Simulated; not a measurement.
## Alloying Fe with Bi

Method: DFT PBE, scalar-relativistic, plane waves, PAW. Run with 420 eV cutoff, 10×10×10 k-mesh, Gaussian smearing of 0.10 eV, collinear spin.

Reference structure (relaxed):

```
Fe
1.0
     0.00000   -2.83121    2.83121
    -2.83121    0.00000    2.83121
    -2.83121   -2.83121    0.00000
Fe
4
Direct
  0.75000 0.75000 0.75000
  0.50000 0.50000 0.50000
  0.25000 0.25000 0.25000
  0.00000 0.00000 0.00000
```

Bi takes some of the 4 Fe sites (atoms counted from 1 in the order above); cell and atoms are relaxed within the symmetry of each ordered start. In these cells symmetry holds every atom in place, which can leave the energies too high. The mixing energy is per mixed site over the two end members in this structure and cell, which needn't be the stable phases, so a gain doesn't show that the mixture is stable. These are small ordered cells, not random alloys.

Spin–orbit coupling is left out, which can shift energies with elements as heavy as these.

End members: Fe at 11.35 Å³/atom and Bi at 31.64 Å³/atom.

Problem. Do Fe and Bi mix with a gain or a cost in energy here?

Solution. With a cost in all cells computed: 402.9 meV/site at x = 0.250 (sites 1), 553.0 meV/site at x = 0.500 (sites 1 3), 777.4 meV/site at x = 0.500 (sites 1 4), 496.4 meV/site at x = 0.750 (sites 1 3 4).

Problem. How well does Vegard's rule hold for the volume?

Solution. The excess over the straight line is -9.60 % at x = 0.250, -7.35 % at x = 0.500, +2.09 % at x = 0.500, +2.88 % at x = 0.750.

Cost: 6 runs of about 7.6 core-minutes in all, on Arm Neoverse V2 (shared hosts).